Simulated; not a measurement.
In PBE in a plane-wave PAW code, MgAl₂C₂ in the trigonal phase (P-3m1; Mg on 1a, Al on 2d, C on 2d) relaxes to a = 3.391 Å, c = 5.825 Å. Its formation energy from the elements is -0.059 eV/atom, with no fitted shifts.

It is gapped at this level: 1.71 eV (indirect). The electron mass is 0.26, 0.36, 0.53 mₑ (principal values). The hole mass is 0.27, 1.0, 5.7 mₑ (principal values).

The bulk modulus is 129 GPa.

The first step of the workflow began from a Materials Project structure, measured or hypothetical; the Crystallography Open Database copy checked does not list it. Its standing as an ambient phase is unchecked. The PBE relaxation kept the symmetry of its start; whether a distortion lowers the energy is not shown. The references are the lowest solids computed at this level, not always the standard phases.

Potentials: the later of the program's two PAW sets.
